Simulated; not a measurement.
A starting guess for HfO₂:

```
CELL_PARAMETERS angstrom
      3.58741     0.00000     0.00000
      0.00000     3.58741     0.00000
      0.00000     0.00000     5.16189
ATOMIC_POSITIONS crystal
  Hf 0.00000 0.00000 0.00000
  Hf 0.50000 0.50000 0.50000
  O  0.00000 0.50000 0.20330
  O  0.00000 0.50000 0.70330
  O  0.50000 0.00000 0.29670
  O  0.50000 0.00000 0.79670
```

What pressure and largest force component does PBEsol in a plane-wave PAW code find here?

-3.5 GPa and 0.11 eV/Å.

Cell and atoms are relaxed under the start's symmetry. What changes?

The volume shrinks by 1.1 % and the energy changes by -2 meV/atom; space group P4_2/nmc. Structure at the end of this first relaxation, on a coarse k-mesh:
```
CELL_PARAMETERS angstrom
      3.56708     0.00000     0.00000
      0.00000     3.56708     0.00000
      0.00000     0.00000     5.16594
ATOMIC_POSITIONS crystal
  Hf 0.00000 0.00000 0.00000
  Hf 0.50000 0.50000 0.50000
  O  0.00000 0.50000 0.20010
  O  0.00000 0.50000 0.70010
  O  0.50000 0.00000 0.29990
  O  0.50000 0.00000 0.79990
```

This is a known high-temperature phase of the composition, computed here at zero pressure and temperature. Symmetry was held in the PBEsol relaxation; its stability against distortions is not shown here. No spin polarisation was allowed. Scalar-relativistic: spin–orbit coupling is off unless named, which matters more the heavier the elements.

Potentials: the later of the program's two PAW sets.
